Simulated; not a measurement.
How far is this In₂Bi from the hull?

These are results of DFT PBE, scalar-relativistic, plane waves, PAW, not measurements. All cells share a 420 eV cutoff and Γ-centred k meshes spaced at most about 0.3 Å⁻¹ (about 0.25 or finer for metals, 2π included). No spin polarisation.

Energies over the elements count from the elements' standard structures at the same level, with no fitted energy shifts.

All energies are static (0 K, no zero-point motion). Spin–orbit coupling, which can matter for Bi, is left out.

The competitors are the elements and 5 reference phases of this chemical system (from databases or known types: In2Bi, In3Bi, In4Bi, In5Bi3, InBi), relaxed at the same level; other known phases may be missing.

The candidate was reached from: a relaxed cell, shaken at random and relaxed again.

```
In Bi
1.0
     2.42778    1.40168    5.02210
    -2.42778    1.40168    5.02210
     0.00000   -2.80336    5.02210
In Bi
2 1
Direct
  0.22867 0.22867 0.22867
  0.77133 0.77133 0.77133
  0.00000 0.00000 0.00000
```

Problem. Where does it stand against these competitors?

Solution. Not stable. Its formation energy is 0.047 eV/atom. The lowest competing mixture at this composition is this:

| phase | space group | source | share of atoms | ΔE_f (eV/atom) |
| --- | --- | --- | --- | --- |
| In | - | element | 0.3333 | -0.0017 |
| InBi | P4/nmm (No. 129) | Materials Project | 0.6667 | -0.006 |

The lowest database cell of In (-0.0017) lies slightly below the reference, hence the non-zero entry.

The mixture lies at -0.005 eV/atom, and the candidate lies 52 meV/atom above it. The candidate matches no cell in the subsets of the Crystallography Open Database and the Materials Project at hand. It is metastable at best. Checks: no imaginary mode at Γ (other wave vectors untested). The Crystallography Open Database lists this formula in another space group (No. 194).
